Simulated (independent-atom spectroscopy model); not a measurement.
# X-ray reflectivity of CoSi₂ / Sc / GaN

Simulated: specular X-ray reflectivity by Parratt recursion with Névot-Croce roughness and Henke factors; no beam divergence or background; θ is the grazing angle of incidence, not 2θ. Photon energy 17479.3 eV; layers from the top.

| layer | density (g/cm³) | thickness (nm) | roughness of its top (nm) |
| --- | --- | --- | --- |
| CoSi₂ | 4.65 | 4.33 | 0.44 |
| Sc | 2.67 | 3.07 | 0.37 |
| GaN | 6.15 | substrate | 0.11 |

```tsv
θ (°)	log₁₀ R
0.1	-0.02
0.15	-0.16
0.2	-1.70
0.25	-1.54
0.3	-1.77
0.35	-2.22
0.4	-3.00
0.45	-4.75
0.5	-3.48
0.55	-3.32
0.6	-3.54
0.65	-4.12
0.7	-5.06
0.75	-4.30
0.8	-4.07
0.85	-4.15
0.9	-4.51
0.95	-5.11
1	-5.01
1.05	-4.71
1.1	-4.68
1.15	-4.89
1.2	-5.37
1.25	-6.04
1.3	-5.73
1.35	-5.49
1.4	-5.53
1.45	-5.74
1.5	-5.91
1.55	-5.82
1.6	-5.71
1.65	-5.72
1.7	-5.84
1.75	-6.02
1.8	-6.15
1.85	-6.19
1.9	-6.21
1.95	-6.28
2	-6.38
2.05	-6.45
2.1	-6.47
2.15	-6.47
2.2	-6.50
2.25	-6.55
2.3	-6.62
2.35	-6.67
2.4	-6.72
2.45	-6.77
2.5	-6.82
2.55	-6.88
```

The reflectivity stays below one half from 0.2° on. Away from its ends the grid shows 6 minima deeper than 0.02 in log₁₀ R, and log₁₀ R is -6.9 at 2.55°.
